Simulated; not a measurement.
A starting guess for SnSe₂:

```xyz
6
Lattice="-2.5743 2.5743 6.4707 2.5743 -2.5743 6.4707 2.5743 2.5743 -6.4707" Properties=species:S:1:pos:R:3 pbc="T T T"
Sn     0.0000     0.0000     6.4707
Sn     2.5743     0.0000     3.2354
Se     0.0000     0.0000     3.7776
Se     2.5743     0.0000     0.5422
Se     2.5743     0.0000     5.9285
Se     0.0000     0.0000     9.1638
```

**Question.** What pressure and largest force component does PBE in a plane-wave PAW code find here?

**Answer.** 6.2 GPa and 0.16 eV/Å.

**Question.** Cell and atoms are relaxed under the start's symmetry. What changes?

**Answer.** The volume grows by 6.3 % and the energy changes by -108 meV/atom; space group I4_1/amd. Structure at the end of this first relaxation, on a coarse k-mesh:
```xyz
6
Lattice="-2.8456 2.8456 5.6309 2.8456 -2.8456 5.6309 2.8456 2.8456 -5.6309" Properties=species:S:1:pos:R:3 pbc="T T T"
Sn     0.0000     0.0000     5.6309
Sn     2.8456     0.0000     2.8154
Se     0.0000     0.0000     3.0608
Se     2.8456     0.0000     0.2454
Se     2.8456     0.0000     5.3855
Se     0.0000     0.0000     8.2010
```

The cell is a constructed one: a structure type filled with these elements; neither database checked (COD, Materials Project) lists it. COD files the formula under space group No. 164, 217, so this cell is another polymorph or a model. Whether it is the stable phase at ambient conditions was not checked. The cell was relaxed with PBE under the symmetry of its start; whether a distortion lowers the energy is not shown. Spin–orbit coupling is left out wherever it is not named.

Potentials: the later of the program's two PAW sets.
